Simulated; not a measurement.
SrCd2P2:
```xyz
5
Lattice="4.3091 0.0000 0.0000 -2.1545 3.7318 0.0000 0.0000 0.0000 7.1848" Properties=species:S:1:pos:R:3 pbc="T T T"
Sr     0.0000     0.0000     0.0000
Cd     0.0000     2.4878     4.5636
Cd     2.1545     1.2439     2.6212
P      2.1545     1.2439     5.3703
P      0.0000     2.4878     1.8145
```

Relaxed with PBEsol. Special points in fractions of this cell's reciprocal vectors: Γ (0.000, 0.000, 0.000); M (0.500, 0.000, 0.000); K (0.333, 0.333, 0.000); A (0.000, 0.000, 0.500); L (0.500, 0.000, 0.500); H (0.333, 0.333, 0.500).

### Question
List the band energies nearest the valence-band maximum at these points for plane-wave PAW PBEsol.

### Answer
In eV from the valence-band maximum; about four levels below and three above (degenerate sets whole), none deeper than 8.9 eV; points with the same levels are listed once.

```tsv
k	below	above
Γ	-1.22 -1.22 -0.11 0.00 0.00	0.78 0.97 2.42
M	-2.57 -2.08 -2.04 -1.35	1.16 2.75 3.05
K	-3.83 -2.08 -2.08 -1.76	3.00 3.08 3.08
A	-0.80 -0.80 -0.63 -0.63	0.91 1.81 3.00 3.00
L	-2.42 -2.34 -0.98 -0.90	1.37 1.99 2.18
H	-3.34 -2.49 -1.66 -1.66	2.32 2.32 4.18
```

Space group P-3m1. The workflow started from a Materials Project entry (that database holds measured and hypothetical structures alike); the Crystallography Open Database copy checked does not list it. Its standing as an ambient phase is unchecked. The cell was relaxed with PBEsol under the symmetry of its start; its stability against distortions is not shown here. Spin–orbit coupling is left out wherever it is not named.

Potentials: the later of the program's two PAW sets.
